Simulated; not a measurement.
Input and command of a calculation (plane waves; scalar-relativistic PAW potentials unless the input names others):

```yaml
crystal:
  lattice:
    - [4.6169339, 0.0, 0.0]
    - [0.0, 4.6169339, 0.0]
    - [0.0, 0.0, 4.6169339]
  atoms:
    - { symbol: Cs, position: [0.0, 0.0, 0.0] }
    - { symbol: Hg, position: [0.5, 0.5, 0.5] }
    - { symbol: F, position: [0.0, 0.5, 0.5] }
    - { symbol: F, position: [0.5, 0.0, 0.5] }
    - { symbol: F, position: [0.5, 0.5, 0.0] }
basis:
  ecutwfc: 420
kpoints:
  mp_grid: { grid: [8, 8, 8] }
hamiltonian:
  xc: lda
scf:
  occupations: { method: gaussian, width: 1.0 }
  max_iter: 100
output:
  forces: true
  eigenvalues: true
  stress: true
```

```bash
dft run input.yaml --threads 1 --pin off --max-ram 1331MiB --backend cpu --events-out ev --progress --plain --runs-dir out
```

Abridged log:
```
band count auto-derived: 33 (N_el = 50.0; filled up to band 25; 30 by the electrons, moments and atoms)
Pseudopotentials: kind: paw
Pseudopotential: Cs, paw, valence charge 9, recommended cutoff 420 eV (normal)
Pseudopotential: Hg, paw, valence charge 20, recommended cutoff 420 eV (normal)
Pseudopotential: F, paw, valence charge 7, recommended cutoff 420 eV (normal)
Functional definition: SPW92
Crystal: 5 atoms, lattice volume = 98.415 Å³
Basis set: ecut = 420 eV, 1935 PW (Γ)
Bands: 33, of which v1, the nominal top of the filled ones, is band 25 counted from 1 (24 counted from 0)
Symmetry: 48 space group operations
Space group: Pm-3m (ITA 221), of the structure as read, at distance tolerance 4.6e-5 Å
k-points: 35 of 512
Initial density: superposition of atomic densities (neutral atoms: chi_scale 0, normalization atom), corrected by the library's trained network
Initial wavefunctions: pseudopotential atomic-orbital guess
Functional: x = slater, c = lda
SCF iter   1: F=—  HF=-21410.209298 eV  |F-HF|=—  |Δ(HF+E_count)|=         —  Δρ=1.89e-2  dr2=2.62e-1  ethr=1.77e-3  ⟨swp⟩=5.8  Hψ=4646  notcnv=0
SCF iter   2: F=—  HF=-21410.141635 eV  |F-HF|=—  |Δ(HF+E_count)|=   6.77e-2  Δρ=4.79e-3  dr2=1.02e-2  ethr=5.24e-4  ⟨swp⟩=2.1  Hψ=1972  notcnv=0
SCF iter   3: F=—  HF=-21410.139525 eV  |F-HF|=—  |Δ(HF+E_count)|=   2.11e-3  Δρ=2.27e-3  dr2=3.89e-3  ethr=2.05e-5  ⟨swp⟩=2.1  Hψ=1841  notcnv=0
SCF iter   4: F=—  HF=-21410.138610 eV  |F-HF|=—  |Δ(HF+E_count)|=   9.15e-4  Δρ=4.03e-4  dr2=2.38e-4  ethr=7.78e-6  ⟨swp⟩=2.0  Hψ=1371  notcnv=0
SCF iter   5: F=—  HF=-21410.138616 eV  |F-HF|=—  |Δ(HF+E_count)|=   5.57e-6  Δρ=1.51e-4  dr2=4.66e-5  ethr=4.76e-7  ⟨swp⟩=1.1  Hψ=1156  notcnv=0
SCF iter   6: F=—  HF=-21410.138612 eV  |F-HF|=—  |Δ(HF+E_count)|=   4.36e-6  Δρ=5.11e-5  dr2=7.83e-6  ethr=9.32e-8  ⟨swp⟩=1.9  Hψ=1714  notcnv=0
SCF iter   7: F=—  HF=-21410.138609 eV  |F-HF|=—  |Δ(HF+E_count)|=   2.84e-6  Δρ=1.66e-5  dr2=4.14e-7  ethr=1.57e-8  ⟨swp⟩=2.7  Hψ=1854  notcnv=0
SCF iter   8: F=-21410.138609 eV  HF=-21410.138609 eV  |F-HF|=6.61e-9  |Δ(HF+E_count)|=   9.68e-8  Δρ=4.01e-6  dr2=2.49e-8  ethr=2.00e-10  ⟨swp⟩=9.4  Hψ=5361  notcnv=0
SCF 1 converged in 8 iterations: F = -21410.138609 eV  dr2 = 2.49e-8
SCF converged after 8 iterations
Free energy (F): -21410.138609 eV
Harris-Foulkes:  -21410.138609 eV  (|F-HF|=6.61e-9)
Internal energy: -21410.003223 eV  (E = F + TS)
E sigma→0 (E₀):  -21410.070916 eV
Entropy (-TS):   -0.135386 eV (-27.077 meV/atom)
Fermi energy:    5.599940 eV
--- Forces (eV/Å), atoms counted from 1 ---
  atom   1  Cs     0.00000000     0.00000000     0.00000000
  atom   2  Hg     0.00000000     0.00000000     0.00000000
  atom   3  F      0.00000000     0.00000000     0.00000000
  atom   4  F      0.00000000     0.00000000     0.00000000
  atom   5  F      0.00000000     0.00000000     0.00000000
--- Stress (GPa, compression-positive) ---
       -4.700172       0.000000       0.000000
        0.000000      -4.700172       0.000000
        0.000000       0.000000      -4.700172
  P = ⅓ Tr σ = -4.7002 GPa (-47.002 kbar)
```

Question: What should be changed?

Answer: The fault is a smearing of electronvolts (scf.occupations: {"method": "gaussian", "width": 0.05} → {"method": "gaussian", "width": 1.0}, the first being the value of the sound run). Setting it back cures it. A reference run from the same start on usual settings converged with pressure -4.78 GPa, largest force 0.000 eV/Å, gap on the mesh 0.45 eV.

Of two timed runs behind this (inputs of 5 atoms), the shorter took 2.7 s of wall time and the longer 3 s, on one thread (processor not recorded). For example: LDA single point, 2.7 s. The program was a development build.
